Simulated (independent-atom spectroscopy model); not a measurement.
Model calculation of the angle-resolved photoelectron peak ratio of a uniform film on a substrate, with effective attenuation lengths from TPP-2M inelastic mean free paths (nominal band gaps) corrected for elastic scattering by the single-scattering albedo, Dirac-Hartree-Slater cross sections, magic-angle geometry in the dipole approximation. Angles are from the surface normal. Film Ti (4.02 g/cm³) on Si (2.33 g/cm³), photon energy 1486.7 eV, peaks Ti 2p3/2 (film) and Si 2s (substrate).

Attenuation lengths: 1.92 nm for the film peak in the film, 2.40 nm for the substrate peak in the film and 2.75 nm in the substrate.

Question: The model is R = R∞·[1 − exp(−d/(L_f cos θ))]/exp(−d/(L_s cos θ)), with L_f and L_s the lengths of the film and substrate peaks in the film, and R∞ = 3.760 the ratio of the two bulk signals. How thick is the film?

| emission angle (°) | film/substrate ratio |
| --- | --- |
| 0 | 36.7 |
| 10 | 38.1 |
| 20 | 43.1 |
| 30 | 53.8 |
| 40 | 77.4 |
| 45 | 100 |
| 50 | 140 |
| 55 | 219 |

Answer: d = 5.6 nm. At normal emission 1 − exp(−d/L_f) = 0.946 and exp(−d/L_s) = 0.0969, which gives R ≈ 36.7.
